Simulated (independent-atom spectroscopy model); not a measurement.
Simulated ion backscattering from a thin film (Rutherford cross sections with L'Ecuyer screening, mean atomic weights, no energy loss or resonances); ideal resolution, and atoms about as light as the ion give no peak. Conditions: 0.1 MeV ¹H ions, scattering angle 165°.

Q: Which composition gives this spectrum?

```
energy (keV)  relative intensity
        85.0                13.8
        97.2               100.0
```

In this model the signal per atom, relative to the largest, is 0.0459 for the peak at 85.0, 1.00 for the peak at 97.2.

A. PrMg
B. PrMg₁₂
C. Pr₅Mg
D. PrMg₃

A: D. Assignments: 85.0 Mg, 97.2 Pr. Intensity over signal per atom gives Mg 13.8/0.0459 ≈ 300, Pr 100.0/1.00 ≈ 100, in the ratio 3 : 1.
